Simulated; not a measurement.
An input:

Input:
```yaml
crystal:
  lattice:
    - [5.3370576344, 0.0, 0.0]
    - [-2.6685288172, 4.6220274929, 0.0]
    - [0.0, 0.0, 4.4076625378]
  atoms:
    - { symbol: Ca, position: [0.0, 0.0, 0.0] }
    - { symbol: Pt, position: [0.3333333333, 0.6666666667, 0.0] }
    - { symbol: Pt, position: [0.6666666667, 0.3333333333, 0.0] }
    - { symbol: Pt, position: [0.5, 0.0, 0.5] }
    - { symbol: Pt, position: [0.5, 0.5, 0.5] }
    - { symbol: Pt, position: [0.0, 0.5, 0.5] }
kpoints:
  mp_grid: { grid: [9, 9, 9] }
hamiltonian:
  xc: r2scan
  pseudopotentials: { kind: paw }
scf:
  occupations: { method: gaussian, width: 0.1 }
relax:
  f_tol: 0.01
  max_steps: 60
  cell: { stress_tol: 0.015 }
output: { eigenvalues: true }
```

Q: How many symmetry operations and irreducible k-points will the run report?

A: 24 operations, 60 of 729 k-points.

Q: With a cutoff of 500 eV, how many plane waves at Γ?

A: 2777.

It took about 4 core-minutes (a rough figure) on shared server cores.

Space group P6/mmm. The workflow started from a Materials Project entry (that database holds measured and hypothetical structures alike); the Crystallography Open Database copy checked does not list it. Whether it is the stable phase at ambient conditions was not checked. Symmetry was held in the r²SCAN relaxation; its stability against distortions is not shown here. No spin polarisation was allowed. Scalar-relativistic: spin–orbit coupling is off unless named, which matters more the heavier the elements.

Potentials: the later of the program's two PAW sets.

The program is a plane-wave DFT code.
